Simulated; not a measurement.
A starting guess for Mo:

```yaml
crystal:
  lattice:
    - [-1.57500, 1.57500, 1.57500]
    - [1.57500, -1.57500, 1.57500]
    - [1.57500, 1.57500, -1.57500]
  atoms:
    - { symbol: Mo, position: [0.00000, 0.00000, 0.00000] }
```

Problem. What pressure does plane-wave PAW PBEsol find here?

Solution. -5.0 GPa.

Problem. Cell and atoms are relaxed under the start's symmetry. What changes?

Solution. The volume shrinks by 1.8 % and the energy changes by -4 meV/atom; space group Im-3m. Structure at the end of this first relaxation, on a 15×15×15 k-mesh:
```yaml
crystal:
  lattice:
    - [-1.56537, 1.56537, 1.56537]
    - [1.56537, -1.56537, 1.56537]
    - [1.56537, 1.56537, -1.56537]
  atoms:
    - { symbol: Mo, position: [0.00000, 0.00000, 0.00000] }
```

The cell was relaxed with PBEsol under the symmetry of its start. The run is not spin-polarised.

Potentials: the later of the program's two PAW sets.
